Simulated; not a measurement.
## ZrTi3Si8 and its competing phases

The calculation used an electronic-structure code, DFT PBE, scalar-relativistic, plane waves, PAW. All cells share a 420 eV cutoff and Γ-centred k meshes spaced at most about 0.3 Å⁻¹ (about 0.25 or finer for metals, 2π included). No spin polarisation.

Formation energies are uncorrected and refer to the elements' standard structures at the same level.

All energies are static (0 K, no zero-point motion).

The competitors are the elements and 13 reference phases of this chemical system (from databases or known types, among them Ti5Si3, Ti5Si4, TiSi, TiSi2, Zr2Si, Zr3Si2, Zr3Ti2Si3, Zr5Si3), relaxed at the same level; other known phases may be missing.

The candidate was reached from: Ti/Zr ordered on a cell of TiSi2.

```cif
data_structure
_symmetry_space_group_name_H-M 'C222'
_symmetry_Int_Tables_number 21
_cell_length_a 8.3934
_cell_length_b 8.6789
_cell_length_c 4.8858
_cell_angle_alpha 90.000
_cell_angle_beta 90.000
_cell_angle_gamma 90.000
_cell_volume 355.91
loop_
_atom_site_label
_atom_site_type_symbol
_atom_site_symmetry_multiplicity
_atom_site_Wyckoff_symbol
_atom_site_fract_x
_atom_site_fract_y
_atom_site_fract_z
_atom_site_occupancy
Zr1 Zr 2 d 0.00000 0.00000 0.50000 1
Ti1 Ti 4 k 0.25000 0.25000 0.74818 1
Ti2 Ti 2 b 0.50000 0.00000 0.00000 1
Si1 Si 8 l 0.58929 0.75560 0.24306 1
Si2 Si 4 f 0.65687 0.00000 0.50000 1
Si3 Si 4 e 0.16936 0.00000 0.00000 1
```

Problem. Where does it stand against these competitors?

Solution. Not stable. Its formation energy is -0.543 eV/atom. The lowest competing mixture at this composition is this:

```tsv
phase	space group	source	share of atoms	ΔE_f (eV/atom)
TiSi2	Cmcm (No. 63)	Materials Project	0.7500	-0.566
ZrSi2	Cmcm (No. 63)	Materials Project	0.2500	-0.666
```

The mixture lies at -0.591 eV/atom, and the candidate lies 48 meV/atom above it. The candidate matches no cell in the subsets of the Crystallography Open Database and the Materials Project at hand. That margin is within the range where metastable phases are often made. Checks: no imaginary mode on a 1×1×2 q mesh. It holds Si–Si nets (shortest 2.53 Å).
